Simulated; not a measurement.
## Calculated ¹¹⁵In nuclear quadrupole resonance for Na3Ca3InP4

Cell: a refined structure from the COD, ions relaxed with PBE at fixed cell.

Space group P6_3mc (No. 186); a = 9.3580, c = 7.1477 Å, γ = 120.00°.

```
site  Wyckoff  site symmetry       x       y       z
  Na       6c            .m.  0.1368  0.8632  0.0746
  Ca       6c            .m.  0.5286  0.4714  0.2363
  In       2b            3m.  0.3333  0.6667  0.3558
 P15       6c            .m.  0.1857  0.8143  0.4759
 P21       2b            3m.  0.3333  0.6667  0.9926
```

One atom of each set is listed.

Computed with an electronic-structure code: DFT, PBE, plane waves and PAW, scalar-relativistic, 420 eV cutoff, Γ-centred 4×4×4 k-points, Fermi–Dirac smearing 0.02 eV.

¹¹⁵In: I = 9/2, Q = 772.0 mb (year-2017 value). Static lattice, zero field.

(1) At which frequencies do the ¹¹⁵In NQR lines lie?

(2) And for 113In (I = 9/2, Q = 761.0 mb) on In?

Answers

(1) For I = 9/2 and η = 0 the lines are |C_Q|/24 times 1, 2, 3 and 4; η shifts the lowest up most.

| site | atoms | V_zz (10²¹ V/m²) | C_Q (MHz) | η | line frequencies (MHz) |
| --- | --- | --- | --- | --- | --- |
| In | 2 | 3.90 | 72.7 | 0.00 | 3.03, 6.06, 9.09, 12.1 |

(2) C_Q scales with Q to 71.7 MHz, with lines at 2.99, 5.97, 8.96, 11.9 MHz.

An axis of threefold or higher order runs through In, so V_zz lies along it and η is zero.

Without spin–orbit coupling (the program notes it for In) the gradients can shift by some per cent, and by up to a factor of two, as the program warns.

The run behind this (22 atoms in its input) took 2.5 min (wall time) on 2 threads of Arm Neoverse V2, with a peak memory of 1.5 GiB. Launch command: `dft run input.yaml --threads 2 --pin off --max-ram 5120MiB --backend cpu --events-out ev --progress --plain --runs-dir out`. The host was shared, so the time is rough. The program was a development build.
